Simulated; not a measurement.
BaC2:
```
BaC2
1.0
    2.54169     1.46745     2.45404
   -2.54169     1.46745     2.45404
    0.00000    -2.93489     2.45404
Ba C
1 2
Direct
  0.00000   0.00000   0.00000
  0.58592   0.58592   0.58592
  0.41408   0.41408   0.41408
```

Relaxed with PBEsol. Special points in fractions of this cell's reciprocal vectors: Γ (0.000, 0.000, 0.000); T (0.500, 0.500, 0.500); H2 (0.595, 0.405, 0.500); H0 (0.500, -0.405, 0.405); L (0.500, 0.000, 0.000); S0 (0.453, -0.453, 0.000); S2 (0.547, 0.000, 0.453); F (0.500, 0.000, 0.500).

Q: List the band energies nearest the valence-band maximum at these points for PBEsol in a plane-wave PAW code.

A: In eV from the valence-band maximum; about four levels below and three above (degenerate sets whole), none deeper than 8.9 eV; points with the same levels are listed once.

| k | below | above |
|---|---|---|
| Γ | -2.50 -2.17 -0.86 -0.86 | 1.18 1.18 5.26 5.26 |
| T | -5.09 -3.27 -3.27 0.00 | 6.60 6.60 7.55 7.55 |
| H2 | -4.88 -3.08 -2.95 -0.04 | 5.58 6.12 6.74 |
| L | -4.31 -1.97 -1.50 -0.74 | 2.93 3.57 5.60 |
| S0 | -3.44 -2.01 -1.69 -1.12 | 2.53 4.35 4.83 |
| F | -3.44 -1.93 -1.73 -1.10 | 2.42 4.23 4.83 |

Space group R-3m. The first step of the workflow began from a Materials Project structure, measured or hypothetical; the Crystallography Open Database copy checked does not list it. Whether it is the stable phase at ambient conditions was not checked. The PBEsol relaxation kept the symmetry of its start; phonons on a q-mesh show no instability. Its formation energy is positive at this level, so the cell may be metastable or incomplete. Spin–orbit coupling is left out wherever it is not named.

Potentials: the later of the program's two PAW sets.
